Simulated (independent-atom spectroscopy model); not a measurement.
## Be: electron backscattering and penetration

Material: Be, density 1.85 g/cm³ (nominal value). Monte Carlo simulation with 6000 electron tracks, free-atom Dirac elastic cross sections and the Joy-Luo stopping power; no straggling, secondaries or channelling.

Beam tilt 60° from the normal.

```tsv
beam (keV)	backscatter coefficient	mean exit energy / beam energy	depth holding 99 % of tracks (nm)	median deposition depth (nm)	radius holding 90 % of exits (nm)
3	0.17	0.59	150	43	140
5	0.17	0.59	360	110	330
15	0.16	0.58	2500	750	2400
```

Run: 0.52 s of CPU time on 1 thread of Intel(R) Xeon(R) Processor @ 2.60GHz (shared host), peak memory 0.87 GiB.
